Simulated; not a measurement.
LaMoN$_{3}$:
```yaml
crystal:
  lattice:
    - [2.82518, 1.63112, 4.59168]
    - [-2.82518, 1.63112, 4.59168]
    - [0.00000, -3.26224, 4.59168]
  atoms:
    - { symbol: La, position: [0.74212, 0.74212, 0.74212] }
    - { symbol: La, position: [0.24212, 0.24212, 0.24212] }
    - { symbol: Mo, position: [0.48964, 0.48964, 0.48964] }
    - { symbol: Mo, position: [0.98964, 0.98964, 0.98964] }
    - { symbol: N, position: [0.81552, 0.70795, 0.26309] }
    - { symbol: N, position: [0.26309, 0.81552, 0.70795] }
    - { symbol: N, position: [0.70795, 0.26309, 0.81552] }
    - { symbol: N, position: [0.76309, 0.20795, 0.31552] }
    - { symbol: N, position: [0.20795, 0.31552, 0.76309] }
    - { symbol: N, position: [0.31552, 0.76309, 0.20795] }
```

Relaxed with PBEsol. Special points in fractions of this cell's reciprocal vectors: Γ (0.000, 0.000, 0.000); T (0.500, 0.500, 0.500); H2 (0.749, 0.251, 0.500); H0 (0.500, -0.251, 0.251); L (0.500, 0.000, 0.000); S0 (0.375, -0.375, 0.000); S2 (0.625, 0.000, 0.375); F (0.500, 0.000, 0.500).

Question: List the band energies nearest the valence-band maximum at these points for DFT-PBEsol with spin–orbit coupling with PAW potentials.

Answer: In eV from the valence-band maximum; about four levels below and three above (degenerate sets whole), none deeper than 8.9 eV; points with the same levels are listed once.

```csv
k,below,above
Γ,-0.47 -0.47 -0.22 -0.22,1.20 1.20 1.22 1.22
T,-0.87 -0.87 -0.87 -0.87,2.11 2.11 2.14 2.14 2.14 2.14 2.15 2.15
H2,-0.62 -0.62 -0.59 -0.59,1.68 1.68 1.75 1.75
L,-0.53 -0.53 -0.51 -0.51,1.21 1.21 1.27 1.27
S0,-0.60 -0.57 -0.18 -0.16,1.05 1.14 1.84
F,-0.68 -0.68 0.00 0.00,1.63 1.63 2.17 2.17
```

Space group R3c. The workflow started from a Materials Project entry (that database holds measured and hypothetical structures alike); the Crystallography Open Database copy checked does not list it. Whether it is the stable phase at ambient conditions was not checked. The cell was relaxed with PBEsol under the symmetry of its start; phonons on a q-mesh show no instability. The run is not spin-polarised.

Potentials: the later of the program's two PAW sets.
